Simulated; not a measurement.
Computed properties of IrW

IrW:
```xyz
2
Lattice="0.0000 2.5735 2.5735 2.5735 0.0000 2.5735 2.5735 2.5735 0.0000" Properties=species:S:1:pos:R:3 pbc="T T T"
Ir     0.0000     0.0000     0.0000
W      2.5735     2.5735     2.5735
```

Space group Fm-3m (No. 225), rock salt; conventional cell a = b = c = 5.147 Å, α = β = γ = 90.00°.

Method: PBEsol in a plane-wave PAW code. The cell and atoms are relaxed at this level. Other levels are named where they apply.

**Cell and energy**

```json
{
 "volume_per_atom": "17.04 Å³",
 "density": "18.32 g/cm³",
 "Formation energy from the elements (no fitted shifts)": "0.90 eV/atom"
}
```

**Electronic structure**

```json
{
  "electronic_character": "metallic (no gap)",
  "Density of states at the Fermi level": "0.93 states/eV per atom (mean over ±0.08 eV)",
  "Gap with spin–orbit coupling": "none (metallic)"
}
```

**Mechanics**

```json
{
  "Bulk modulus (Birch–Murnaghan fit)": "267 GPa",
  "Pressure derivative B′": "4.4",
  "Elastic constants (relaxed ions, GPa)": "C11 = 324, C12 = 239, C44 = -7.4",
  "mechanical_stability": "unstable (C has a negative eigenvalue)"
}
```

**Phonons**

```json
{
 "highest_zone_centre_frequency": "43 cm⁻¹",
 "zone_centre_stability": "no imaginary mode at Γ"
}
```

The start of the workflow was typed in or built on a structure type; neither database checked (COD, Materials Project) lists it. COD files the formula under space group No. 51. Its standing as an ambient phase is unchecked. The cell was relaxed with PBEsol under the symmetry of its start. The run is not spin-polarised. Its formation energy is positive at this level, so the cell may be metastable or incomplete. As this level gives no gap, shear constants depend on the k-mesh and smearing (Fermi–Dirac, 0.1 eV here). As this level gives no gap, phonon frequencies hold no LO–TO term and depend on the k-mesh and smearing (Fermi–Dirac, 0.1 eV here). The references are the lowest solids computed at this level, not always the standard phases. Scalar-relativistic: spin–orbit coupling is off unless named, which matters more the heavier the elements.

Potentials: the earlier of the program's two PAW sets. The files were generated under PBE; for other functionals the program regenerates the frozen cores, and for LDA and PBEsol the local potential too.
